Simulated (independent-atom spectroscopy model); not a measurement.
Simulated ion backscattering from a thin film (Rutherford cross sections with L'Ecuyer screening, mean atomic weights, no energy loss or resonances); ideal resolution, and atoms about as light as the ion give no peak. Conditions: 2 MeV ⁴He ions, scattering angle 170°.

Q: Which composition gives this spectrum?

| energy (keV) | relative intensity |
| --- | --- |
| 1639 | 100.0 |
| 1741 | 32.6 |
| 1775 | 82.2 |
| 1845 | 84.3 |

In this model the signal per atom, relative to the largest, is 0.198 for the peak at 1639, 0.387 for the peak at 1741, 0.487 for the peak at 1775, 1.00 for the peak at 1845.

A. Cs₂In₂AuBr₆
B. Cs₂In₂AuBr₄
C. Cs₂InAuBr₆
D. Cs₂In₃Au₂Br₄

A: C. Assignments: 1639 Br, 1741 In, 1775 Cs, 1845 Au. Intensity over signal per atom gives Br 100.0/0.198 ≈ 510, In 32.6/0.387 ≈ 84, Cs 82.2/0.487 ≈ 170, Au 84.3/1.00 ≈ 84, in the ratio 6 : 1 : 2 : 1.
